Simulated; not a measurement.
A distorted cell of V₄GaS₈ (space group F-43m):

```xyz
13
Lattice="0.0000 4.6324 4.6324 4.6324 0.0000 4.6324 4.6324 4.6324 0.0000" Properties=species:S:1:pos:R:3 pbc="T T T"
Ga     4.6324     4.6324     4.6324
V      0.9651     3.6672     3.6672
V      0.9651     0.9651     0.9651
V      3.6672     3.6672     0.9651
S      5.9082     3.3566     5.9082
S      3.3566     5.9082     5.9082
S      3.3566     3.3566     3.3566
S      5.9082     5.9082     3.3566
V      3.6672     0.9651     3.6672
S      8.0235     5.8736     5.8736
S      8.0235     8.0235     8.0235
S      5.8736     5.8736     8.0235
S      5.8736     8.0235     5.8736
```

Computed with PBEsol (plane waves to 420 eV, PAW, scalar-relativistic). k mesh 7×7×7 (Γ-centred), Fermi-Dirac smearing 0.05 eV. Energies are smeared free energies. Stress and pressure are positive under compression. The relaxation of V4GaS8 began in R3m and ended in this group. V4GaS8 is run without spin polarisation. V4GaS8 was relaxed with its symmetry unable to fall.

Q: Give the stress tensor in GPa and the pressure.

A: 
```
    8.5      0.0      0.0
    0.0      8.5      0.0
    0.0      0.0      8.5
```
The pressure, a third of the trace, is 8.5 GPa.

Q: It is the relaxed cell scaled evenly to V/V₀ = 0.925, atoms relaxed where free. What is its energy relative to the relaxed cell?

A: 30 meV/atom.

(Under strain, the slope of the energy per volume gives the stress and its curvature an elastic modulus.)
